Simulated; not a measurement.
Li$_{2}$Pd: course of a relaxation

All numbers below come from an electronic-structure code, DFT r2SCAN, scalar-relativistic, plane waves, PAW. Settings: 500 eV cutoff, 12×12×16 k-mesh, Gaussian smearing of 0.10 eV, no spin polarisation.

What was changed: relaxed at 5 GPa.

Other phases may be more stable at this pressure.

Command:

```bash
dft run input.yaml --threads 1 --pin off --max-ram 2560MiB --backend cpu --events-out ev --progress --plain --runs-dir out
```

Input:

```yaml
crystal:
  lattice:
    - [4.0986858861, 0.0, 0.0]
    - [-2.049342943, 3.5495660995, 0.0]
    - [0.0, 0.0, 2.6169960054]
  atoms:
    - { symbol: Li, position: [0.3333333333, 0.6666666667, 0.5] }
    - { symbol: Li, position: [0.6666666667, 0.3333333333, 0.5] }
    - { symbol: Pd, position: [0.0, 0.0, 0.0] }
basis:
  ecutwfc: 500
kpoints:
  mp_grid: { grid: [12, 12, 16] }
hamiltonian:
  xc: r2scan
scf:
  occupations: { method: gaussian, width: 0.1 }
output:
  forces: true
  stress: true
  eigenvalues: true
  write_density: true
  write_potential: true
  elf: true
  volumetric_format: npy
relax:
  adjacent_minimum: "off"
  f_tol: 0.008
  max_steps: 50
  cell: { stress_tol: 0.08, p_target: 5.0 }
```

F is the free energy. Steps run on the plane waves of an earlier cell, but the last one, and at times one on the way, on a freshly chosen basis, so a repeated geometry can differ a little in energy. The relaxation lowers the enthalpy F + PV at the target pressure, so F itself can rise.

Steps:

```
step F − F(1) (eV) largest force component (eV/Å) V (Å³/atom) P (GPa)
   1         0.0000                           0.000       12.691     5.51
   2        -0.0086                           0.000       12.769     4.75
   3        -0.0059                           0.000       12.738     4.97
   4        -0.0060                           0.000       12.738     4.97
```

Relaxed structure:

```xyz
3
Lattice="4.0906 0.0000 0.0000 -2.0453 3.5425 0.0000 0.0000 0.0000 2.6371" Properties=species:S:1:pos:R:3 pbc="T T T"
Li    0.0000    2.3617    1.3186
Li    2.0453    1.1808    1.3186
Pd    0.0000    0.0000    0.0000
```

The structure is hexagonal, space group P6/mmm (No. 191). The conventional cell has a = 4.091 Å, b = 4.091 Å, c = 2.637 Å, α = 90.00°, β = 90.00°, γ = 120.00°. Li (site symmetry -6m2) is surrounded by 5 Li at 2.36 to 2.64 Å and 6 Pd at 2.70 Å. Pd (site symmetry 6/mmm) is surrounded by 2 Pd at 2.64 Å and 12 Li at 2.70 Å.

The run converged. It took 57 s on 1 thread of Arm Neoverse V1, with other jobs on the host, peak memory 0.49 GiB.